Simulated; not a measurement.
Q: Tb (hcp (Mg type), space group No. 194) is relaxed with plane-wave PAW PBE. What lattice parameters of the conventional cell result?

A: a = 3.588 Å, c = 5.754 Å.

These are the values of the symmetrised cell.

Space group P6_3/mmc (hcp (Mg type)). Symmetry was held in the PBE relaxation, as lowered by the spin order. Spin order of the final state: antiferromagnetic, chosen from 2 collinear starts compared on coarse meshes (ties went to the first, and starts can fall back to one state), not a proven ground state. Textbook magnetic order: helical, then ferromagnetic on cooling. The 4f shell is in the valence, and the state reached may lie above the lowest one. No Hubbard U is applied. Axis ratios of metals converge slowly with the k-mesh, so a and c are less sure than the volume. Spin–orbit coupling is left out wherever it is not named.

Potentials: the later of the program's two PAW sets.
